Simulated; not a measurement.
The relaxed structure here is a generated cell of Nb: the first start was made by placing the elements on the sites of a structure type, and the end was not matched to a known phase here, so it may be hypothetical. Known forms of Nb include space group No. 229.

A relaxed structure of Nb. Space group Cmcm (No. 63), AFLOW prototype A_oC4_63_c (A20). These are PBE (plane waves to 420 eV, PAW, scalar-relativistic) values and carry that method's errors.

Space group Cmcm (No. 63); a = 2.656 Å, b = 5.599 Å, c = 4.997 Å, α = 90.00°, β = 90.00°, γ = 90.00°

| atom | site | symmetry | x | y | z |
|---|---|---|---|---|---|
| Nb | 4c | m2m | 0.0000 | 0.1353 | 0.2500 |
(The calculation used a cell of 2 atoms; values per cell refer to that cell.)

```yaml
volume_per_atom: 18.58 Å³
band_gap: no gap (metallic)
Density of states at the Fermi level: about 1.3 states/eV/atom (0.05 eV Fermi–Dirac broadening, 19×19×9 k-mesh)
shortest_distances: Nb–Nb 2.66 Å
k-mesh: 19×19×9
```

Band energies at high-symmetry points (eV from the Fermi level; labels of this space group; no spin-orbit coupling), from −5 eV up to 1.8 eV:

| point | energies |
|---|---|
| Γ | -3.78 -1.39 -1.23 0.52 0.66 1.13 |
| Y | -3.35 -2.70 -2.27 -1.34 -1.11 -0.53 |
| C0 | -3.02 -2.39 -2.02 -1.10 -0.27 0.60 1.48 |
| Σ0 | -3.02 -2.39 -2.02 -1.10 -0.27 0.60 1.48 |
| Z | -4.33 -4.33 -1.19 -1.19 -0.77 -0.77 |
| A0 | -2.59 -2.59 -1.34 -1.34 -0.70 -0.70 |
| E0 | -2.59 -2.59 -1.34 -1.34 -0.70 -0.70 |
| T | -3.82 -3.82 -2.34 -2.34 1.40 1.40 |

No spin polarisation in the result.

The run could not lose the symmetry of its start: the end is stationary, and may be a saddle point rather than a minimum.

It was reached from a disturbed copy of a P6/mmm (No. 191) cell (AFLOW prototype A_hP1_191_a (A_f, as in Sn)), against which it lies -0.42 eV/atom.
